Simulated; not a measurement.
Input file for the unnamed code:

Unnamed-code input:
```yaml
crystal:
  lattice:
    - [6.1691756793, 1.5546856968, 0.0]
    - [-6.1691756793, 1.5546856968, 0.0]
    - [-5.0309236434, 0.0, 7.4762361967]
  atoms:
    - { symbol: Tc, position: [0.6336637599, 0.3663362401, 0.8548052909] }
    - { symbol: Tc, position: [0.3663362401, 0.6336637599, 0.1451947091] }
    - { symbol: Tc, position: [0.74973476, 0.25026524, 0.6365827459] }
    - { symbol: Tc, position: [0.25026524, 0.74973476, 0.3634172541] }
    - { symbol: P, position: [0.9019008658, 0.0980991342, 0.370457238] }
    - { symbol: P, position: [0.0980991342, 0.9019008658, 0.629542762] }
    - { symbol: P, position: [0.589647786, 0.410352214, 0.3226768859] }
    - { symbol: P, position: [0.410352214, 0.589647786, 0.6773231141] }
    - { symbol: P, position: [0.1104418871, 0.8895581129, 0.039655134] }
    - { symbol: P, position: [0.8895581129, 0.1104418871, 0.960344866] }
kpoints:
  mp_grid: { grid: [14, 14, 6] }
hamiltonian:
  xc: r2scan
  pseudopotentials: { kind: paw }
scf:
  occupations: { method: gaussian, width: 0.05 }
relax:
  f_tol: 0.01
  max_steps: 60
  cell: { stress_tol: 0.015 }
output: { eigenvalues: true }
```

Output (shortened):

```
Relaxation: its limit of steps is 60 (relax.max_steps)
basis.fft_grid_basis auto: the FFT boxes are laid along the combinations [[1, 1, 0], [0, 1, 0], [1, 0, 1]] of the cell's own vectors, 3.109, 6.362 and 7.721 Å …
Pseudopotentials: kind: paw
Pseudopotential: Tc, paw, valence charge 15
Pseudopotential: P, paw, valence charge 5
Functional definition: r2SCAN
Crystal: 10 atoms, lattice volume = 143.411 Å³
Basis set: ecut = 500 eV, 3629 PW (Γ), FFT grids on a1+a2, a2, a1+a3, exchange–correlation on 96×192×240 points (64 copies of the dense FFT grid, shifted against one another)
Bands: 55, of which v1, the nominal top of the filled ones, is band 45 counted from 1 (44 counted from 0)
Symmetry: 4 space group operations
Space group: C2/m (ITA 12), of the structure as read, at distance tolerance 5.2e-5 Å
k-points: 324 of 1176
PAW frozen core: Tc, regenerated for the run's functional
PAW frozen core: P, regenerated for the run's functional
Initial density: superposition of atomic densities (chi_scale 0.1, normalization cell, long waves kept (reshape's long-wave potential 0.02 eV rms))
Initial wavefunctions: pseudopotential atomic-orbital guess
Eigensolver: davidson
Functional: x = r2scan, c = r2scan; τ floored in thin density (d = 2e-4 eV/Å³)
all-band conjugate gradients solve this SCF's bands
SCF 1 converged in 10 iterations: F = -26199.368384 eV  dr2 = 1.25e-8
relax step   1: F+E_penalty+E_count = -26199.36838378 eV  Δ(F+E_penalty+E_count) = +0.000e0 eV  max|allowed force component| = 8.478e-3 eV/Å  Δτ_max = 0.0000 Å  P = -0.003 GPa  Ω = 143.411 Å³  (10 SCF iters, dr2 threshold 1.00e-7 eV, accepted)
density extrapolation: transplant  |δρ|_rms = 4.875e-2 e/Å³  SAD shift = 9.831e-4 e/Å³
Crystal: 10 atoms, lattice volume = 143.406 Å³
Basis set: ecut = 500 eV, 3627 PW (Γ), FFT grids on a1+a2, a2, a1+a3, exchange–correlation on 96×192×240 points (64 copies of the dense FFT grid, shifted against one another)
Initial density: handed on by an earlier stage of this run
Initial wavefunctions: those handed on with the density
SCF 2 converged in 8 iterations: F = -26199.368398 eV  dr2 = 8.12e-11
relax step   2: F+E_penalty+E_count = -26199.36839771 eV  Δ(F+E_penalty+E_count) = -1.392e-5 eV  max|allowed force component| = 6.203e-3 eV/Å  Δτ_max = 0.0006 Å  P = +0.001 GPa  Ω = 143.406 Å³  energy of the carried Pulay correction = +1.370e-6 eV  (8 SCF …
Crystal: 10 atoms, lattice volume = 143.406 Å³
Initial wavefunctions: pseudopotential atomic-orbital guess (no wavefunctions were taken with the density)
SCF 3 converged in 6 iterations: F = -26199.368396 eV  dr2 = 1.21e-12
relax step   3: F+E_penalty+E_count = -26199.36839647 eV  Δ(F+E_penalty+E_count) = +1.238e-6 eV  max|allowed force component| = 6.203e-3 eV/Å  Δτ_max = 0.0000 Å  P = +0.001 GPa  Ω = 143.406 Å³  stress off target by 8.22e-3 GPa  SCF on the basis re-selected at …
SCF converged after 6 iterations
Stability not checked: this state was not tested for a lower state beside it, because too few of the mixer's solves of this state at the end of the SCF gave a …
Free energy (F): -26199.368396 eV
Harris-Foulkes:  -26199.368396 eV  (|F-HF|=0.00e0)
Internal energy: -26199.364520 eV  (E = F + TS)
E sigma→0 (E₀):  -26199.366458 eV
Entropy (-TS):   -0.003876 eV (-0.388 meV/atom)
Fermi energy:    15.758503 eV
--- Per-component energies (eV) ---
  E_band       = -428.451787
  E_kinetic    = 2938.147302
  E_local      = -7144.364900  (includes V_loc(G=0)·N_el)
  E_nonlocal   = 1332.786604
  E_hartree    = 2295.914398
  E_xc         = -1298.043102
  E_vxc        = -1733.835020  (∫ρ·V_xc dr)
  E_paw        = -16632.281121  (= ΣΔE_a)
  E_vpaw       = -521.348832  (= ΣTr[D̂ρ^β])
  E_aug_tail   = -0.000105  (compensation charges beyond the density's cutoff)
  E_vtau       = 108.334409  (kinetic-family band-sum trace: ∫τ·v_τ [+ j·A + Jᵃ·Aᵃ] dr)
  E_ewald      = -7690.004376
  E_core_change = -1.519220  (= ΣΔE_core)
  E_smearing   = -0.003876  (= −TS)
  E_closure    = 0.000000  (closes the sum)
  Σ components = -26199.368396   (vs F -26199.368396, Δ=0.00e0)
--- Forces (eV/Å), atoms counted from 1 ---
  atom   1  Tc     0.00093799     0.00000000    -0.00168736
  atom   2  Tc    -0.00093799     0.00000000     0.00168736
  atom   3  Tc     0.00471584     0.00000000     0.00336921
  atom   4  Tc    -0.00471584     0.00000000    -0.00336921
  atom   5  P      0.00620310     0.00000000     0.00039383
  atom   6  P     -0.00620310     0.00000000    -0.00039383
  atom   7  P      0.00184864     0.00000000     0.00111241
  atom   8  P     -0.00184864     0.00000000    -0.00111241
  atom   9  P     -0.00105279     0.00000000     0.00071413
  atom  10  P      0.00105279     0.00000000    -0.00071413
  max |Σ_I F_I| component: 0.00e0 eV/Å
--- Stress (GPa, compression-positive) ---
        0.001911       0.000000      -0.004116
        0.000000      -0.003360       0.000000
       -0.004116       0.000000       0.005528
  P = ⅓ Tr σ = 0.0014 GPa (0.014 kbar)
  The stress holds the Pulay correction. Without it, at fixed plane waves, as pw.x and ABINIT print it: P = -0.0409 GPa
  The stress includes an estimate of the error left by incomplete SCF convergence (largest component  0.0000 GPa …
--- Band table (eV; the first three rows and the last of 324) ---
  k-point 0: bands = ["-53.4792", "-53.4405", "-53.3223", "-53.2991", "-25.0455", "-24.8900", "-24.8423", "-24.7541", "-24.7484", "-24.7470", "-24.7055", "-24.6783", "-24.6624", "-24.6432", "-24.6259", "-24.4848", "0.3730", "2.3378", "3.0611", "4.4649", …
  k-point 1: bands = ["-53.4792", "-53.4405", "-53.3223", "-53.2991", "-25.0465", "-24.8884", "-24.8423", "-24.7543", "-24.7486", "-24.7432", "-24.7074", "-24.6782", "-24.6695", "-24.6383", "-24.6260", "-24.4848", "0.4245", "2.1176", "3.2736", "4.2857", …
  k-point 2: bands = ["-53.4792", "-53.4405", "-53.3222", "-53.2992", "-25.0486", "-24.8854", "-24.8422", "-24.7545", "-24.7468", "-24.7357", "-24.7131", "-24.6800", "-24.6780", "-24.6323", "-24.6261", "-24.4848", "0.5507", "1.7788", "3.6076", "4.0763", …
  k-point 323: bands = ["-53.4792", "-53.4405", "-53.3222", "-53.2992", "-25.0486", "-24.8831", "-24.8422", "-24.7546", "-24.7427", "-24.7295", "-24.7232", "-24.6882", "-24.6778", "-24.6270", "-24.6261", "-24.4847", "0.9372", "1.7259", "3.4828", "3.6671", …
  band table: 55 of 55 bands, residual norms ≤ 1.0e-3 eV
--- Relaxed structure (2 steps of the walk, 2 accepted, 1 SCFs on fresh bases) ---
  F+E_penalty+E_count = -26199.36839647 eV   max|allowed force component| = 6.203e-3 eV/Å   (the final SCF, on the basis selected at the relaxed cell)
to start a new deck from the relaxed geometry:
  cell:  # Å, volume = 143.4060 Å³
    - [6.168949893351254, 1.5548039993523965, 0.0007131805536379679]
    - [-6.168949893351254, 1.5548039993523965, -0.0007131805536379679]
    - [-5.029875234589163, 2.7778648372139417e-19, 7.475092212728336]
  atoms:
    - { symbol: Tc, position: [0.6336635109311082, 0.3663364890688917, 0.8547662974827452] }
    - { symbol: Tc, position: [0.3663364890688918, 0.6336635109311081, 0.14523370251725468] }
    - { symbol: Tc, position: [0.749742960861286, 0.25025703913871383, 0.6365248518762735] }
    - { symbol: Tc, position: [0.2502570391387138, 0.7497429608612861, 0.36347514812372617] }
    - { symbol: P, position: [0.9019073847432408, 0.09809261525675905, 0.37047571354418835] }
    - { symbol: P, position: [0.09809261525675933, 0.9019073847432405, 0.6295242864558117] }
    - { symbol: P, position: [0.5896189161974921, 0.4103810838025079, 0.3225950720957807] }
    - { symbol: P, position: [0.410381083802508, 0.5896189161974918, 0.6774049279042192] }
    - { symbol: P, position: [0.11043268023308188, 0.889567319766918, 0.03964015603622076] }
    - { symbol: P, position: [0.889567319766918, 0.11043268023308184, 0.9603598439637792] }
```

Cost: very roughly 19 core-minutes on shared cores.

The workflow started from a Materials Project entry (that database holds measured and hypothetical structures alike); the Crystallography Open Database copy checked does not list it. Whether it is the stable phase at ambient conditions was not checked. The r²SCAN relaxation kept the symmetry of its start; whether a distortion lowers the energy is not shown. No spin polarisation was allowed. Spin–orbit coupling is left out wherever it is not named.

Potentials: the later of the program's two PAW sets.

The unnamed code is a plane-wave DFT program.
